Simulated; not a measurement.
**SnPt: relaxation**

The input file (plane waves):

```yaml
crystal:
  lattice:
    - [4.2938151, -0.03153605, 0.10860646]
    - [-2.17421784, 3.64620806, 0.06199122]
    - [0.14406597, 0.17812876, 5.42904577]
  atoms:
    - { symbol: Pt, position: [0.135095, 0.08691, 0.014423] }
    - { symbol: Pt, position: [0.959428, 0.006524, 0.536965] }
    - { symbol: Sn, position: [0.469829, 0.684676, 0.270609] }
    - { symbol: Sn, position: [0.665062, 0.295562, 0.789915] }
kpoints:
  mp_grid: { grid: [5, 5, 4], shift: [0.0, 0.0, 0.5] }
magnetization:
  spin_polarized: false
scf:
  occupations: { method: fermi_dirac, width: 0.0736 }
  lower_state_search: "off"
hamiltonian:
  pseudopotentials: { kind: paw }
  xc: pbesol
basis:
  ecutwfc: 420
  fft_grid_basis: typed
relax:
  max_steps: 80
  f_tol: 0.03
output:
  forces: true
  stress: true
  eigenvalues: true
  bader: true
  populations: true
  elf: true
  write_potential: true
  volumetric_format: npy
  dos:
    e_range: [-12, 8]
    de: 0.05
    projected: { site_lists: { Pt: [Pt], Sn: [Sn] } }
checkpoint:
  read: saved_state
```

Launch command:

```bash
dft run input.yaml --threads 2 --pin off --max-ram 2560MiB --backend cpu --events-out ev --progress --plain --runs-dir out
```

Origin of the cell: a known structure type with other elements, at an estimated volume, so it need not be a known compound.

The saved state is a converged single point of the same cell.

Output (shortened):

```
SCF iter   1: F=—  HF=-36667.487868 eV  Δρ=9.54e-4  dr2=8.10e-4
SCF iter   2: F=—  HF=-36667.487849 eV  Δρ=4.50e-4  dr2=1.45e-4
SCF iter   3: F=—  HF=-36667.487866 eV  Δρ=1.69e-4  dr2=2.91e-5
SCF iter   4: F=—  HF=-36667.487854 eV  Δρ=4.70e-5  dr2=2.78e-6
SCF iter   5: F=—  HF=-36667.487853 eV  Δρ=2.20e-5  dr2=5.81e-7
SCF iter   6: F=-36667.487853 eV  HF=-36667.487853 eV  Δρ=6.06e-6  dr2=4.46e-8
relax step   1: F+E_penalty+E_count = -36667.487853 eV  Δ(F+E_penalty+E_count) = +0.000e0 eV  max|allowed force component| = 4.785e0 eV/Å  Δτ_max = 0.0000 Å  (6 SCF iters, accepted)
relax step   2: F+E_penalty+E_count = -36669.081867 eV  Δ(F+E_penalty+E_count) = -1.594e0 eV  max|allowed force component| = 1.129e0 eV/Å  Δτ_max = 0.1929 Å  (6 SCF iters, dr2 threshold 1.00e-4 eV, accepted)
relax step   3: F+E_penalty+E_count = -36669.391549 eV  Δ(F+E_penalty+E_count) = -3.097e-1 eV  max|allowed force component| = 9.967e-2 eV/Å  Δτ_max = 0.2000 Å  (5 SCF iters, dr2 threshold 7.97e-5 eV, accepted)
relax step   4: F+E_penalty+E_count = -36669.395294 eV  Δ(F+E_penalty+E_count) = -3.745e-3 eV  max|allowed force component| = 5.312e-3 eV/Å  Δτ_max = 0.0368 Å  (6 SCF iters, accepted)
SCF 4 converged in 6 iterations: F = -36669.395294 eV  dr2 = 1.67e-8
SCF converged after 6 iterations
Free energy (F): -36669.395294 eV
Harris-Foulkes:  -36669.395294 eV  (|F-HF|=3.89e-9)
Internal energy: -36669.374775 eV  (E = F + TS)
E sigma→0 (E₀):  -36669.385034 eV
Entropy (-TS):   -0.020519 eV (-5.130 meV/atom)
Fermi energy:    14.919253 eV
--- Per-component energies (eV) ---
  E_band       = -609.067233
  E_kinetic    = 1652.474302
  E_local      = -5729.406098  (includes V_loc(G=0)·N_el)
  E_nonlocal   = 345.816208
  E_hartree    = 2610.969800
  E_xc         = -1278.432535
  E_vxc        = -798.202866  (∫ρ·V_xc dr)
  E_paw        = -26769.029759  (= ΣΔE_a)
  E_vpaw       = -1301.689860  (= ΣTr[D̂ρ^β])
  E_aug_tail   = 0.000369  (compensation charges beyond the density's cutoff)
  E_ewald      = -7502.910703
  E_core_change = 1.143642  (= ΣΔE_core)
  E_smearing   = -0.020519  (= −TS)
  Σ components = -36669.395294   (vs F -36669.395294, Δ=0.00e0)
--- Forces (eV/Å), atoms counted from 1 ---
  atom   1  Pt    -0.004802    -0.000429     0.001171
  atom   2  Pt     0.005300     0.001737     0.000393
  atom   3  Sn     0.000536    -0.000149     0.000691
  atom   4  Sn    -0.001084    -0.001076    -0.002282
  max |Σ_I F_I| component: 8.21e-5 eV/Å
--- Stress (GPa, compression-positive) ---
       -7.419510       0.610503      -2.356908
        0.610503      -5.718438      -3.184861
       -2.356908      -3.184861      -3.366104
  P = ⅓ Tr σ = -5.5014 GPa (-55.014 kbar)
--- Relaxed structure (4 steps of the walk, 4 accepted, 0 SCFs on fresh bases) ---
  F+E_penalty+E_count = -36669.395294 eV   max|allowed force component| = 5.312e-3 eV/Å
  atoms:
    - { symbol: Pt, position: [0.057839, 0.018414, 0.027902] }
    - { symbol: Pt, position: [1.056583, 0.018238, 0.527903] }
    - { symbol: Sn, position: [0.387647, 0.691596, 0.277650] }
    - { symbol: Sn, position: [0.727345, 0.345424, 0.778458] }
--- Löwdin populations: 4 sites ---
  site symbol       q [e]
     0     Pt     17.8258
     1     Pt     17.8268
     2     Sn     14.0282
     3     Sn     14.0279
  spilling = 0.004551 (of n_electrons = 64.000000)
--- Bader charges: 4 sites ---
  site symbol  charge [e]  shift [e]
     0     Pt     -0.8507     0.0008
     1     Pt     -0.8491     0.0009
     2     Sn      0.8497     0.0008
     3     Sn      0.8501     0.0008
  estimated error of the sums over rays = 4.6e-4 e
```

Before:

Space group P1 (No. 1); the run's cell has a = 4.295 Å, b = 4.246 Å, c = 5.434 Å, α = 88.33°, β = 87.05°, γ = 121.19°. Shortest distances: Pt–Sn 2.24 Å, Pt–Pt 2.72 Å, Sn–Sn 3.37 Å.

The relaxed structure.

Space group P1 (No. 1); the run's cell has a = 4.295 Å, b = 4.246 Å, c = 5.434 Å, α = 88.33°, β = 87.05°, γ = 121.19°. Shortest distances: Pt–Pt 2.72 Å, Pt–Sn 2.72 Å, Sn–Sn 3.49 Å.

| Item | Value |
| --- | --- |
| Free energy lowered by | 476.9 meV/atom |
| Final pressure | -5.50 GPa |
| Relaxation steps listed | 4 |

Caveats: no moments, though an odd count or open d shells may carry them; no spin-orbit coupling, though heavy elements are present; the SCF threshold is looser than advised for a stress; the k mesh is coarse if the cell is a metal.

Time: 52 s on 2 threads of Arm Neoverse V2, with other jobs on the host, peak memory 0.43 GiB, from a saved density.
